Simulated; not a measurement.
**PaAg3 (BiF3-type structure)**

The computed numbers are results of PBEsol, scalar-relativistic (collinear spin) in a plane-wave PAW code at 420 eV, Γ-centred 8×8×8 mesh, 0.05 eV Gaussian smearing; PAW files: the program's generated set soft_2.

```
Pa Ag
1.0
     0.00000    3.41356    3.41356
     3.41356    0.00000    3.41356
     3.41356    3.41356    0.00000
Pa Ag
1 3
Direct
  0.00000 0.00000 0.00000
  0.50000 0.50000 0.50000
  0.25000 0.25000 0.25000
  0.75000 0.75000 0.75000
```

The structure was built from a prototype; whether the compound forms in it isn't claimed.

Magnetic state: non-magnetic, site spin moments none.

The cell has space group Fm-3m (read at 0.01 Å). In it the stress is 0.13, 0.13, 0.13, 0.00, 0.00, 0.00 GPa and the largest force component 0.000 eV/Å. Each change below starts from this cell, without further relaxation. Stress is in GPa, positive in compression, in the order xx, yy, zz, yz, xz, xy; energies are counted from the cell above and are free energies with the smearing's entropy, which match forces and stress in a metal.

Task: One atom was moved along a Cartesian axis, and these forces appeared. Which atom, and about how far?
```
atom  Fx (eV/Å)      Fy     Fz
 Pa1      0.000   0.719  0.000
 Ag2      0.000   0.252  0.000
 Ag3      0.000  -0.064  0.000
 Ag4      0.000  -0.908  0.000
```

Result: Atom 4 (Ag) is moved by 0.20 Å along y; the energy changes by 90.6 meV per cell.

Task: What stress follows from an engineering strain of -1 % in yz, atoms carried along?

Result: 0.14, 0.14, 0.14, 0.56, 0.00, 0.00 GPa; the energy changes by 1.4 meV per cell.
```tsv
atom	Fx (eV/Å)	Fy	Fz
Pa1	0.000	0.000	0.000
Ag2	0.000	0.000	0.000
Ag3	0.049	0.000	0.000
Ag4	-0.049	0.000	0.000
```
The change of the stress over the strain gives a clamped-atom stiffness of about 56 GPa for this component.
In a harmonic crystal the energy would rise by V(½Cε² − σ₀ε), with σ₀ the stress of the unstrained cell, = 1.4 meV, which matches.

No spin–orbit coupling, a notable omission for heavy elements. The starting moments died out; a magnetic state reached from other starts isn't excluded.

Timing: 3 timed runs behind this (inputs of 4 atoms) needed 21 to 28 s of wall time each, on 4 threads (processor not recorded). The program was a development build.
